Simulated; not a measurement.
Zr:
```
Zr
1.0
    5.57414     0.00000     0.00000
    0.00000     5.57414     0.00000
    0.00000     0.00000    26.00000
Zr
4
Direct
  0.18187   0.68187   0.50000
  0.81813   0.31813   0.50000
  0.31813   0.18187   0.50000
  0.68187   0.81813   0.50000
```
The layer is periodic in x and y and isolated along z.

Relaxed with PBE.

Problem. All from PBE in a plane-wave PAW code, unless another level is named. Give the electronic character.

Solution. metallic.

Problem. What about the work function?

Solution. 4.14 eV.

Problem. And the gap with spin–orbit coupling?

Solution. none.

Space group P4/mbm. The layer was typed in or built on a layer type; whether it exists free-standing was not checked. It is flat by the symmetry kept. Symmetry was held in the PBE relaxation; its stability against distortions is not shown here. No spin polarisation was allowed. Spin–orbit coupling is left out wherever it is not named.

Potentials: the later of the program's two PAW sets.
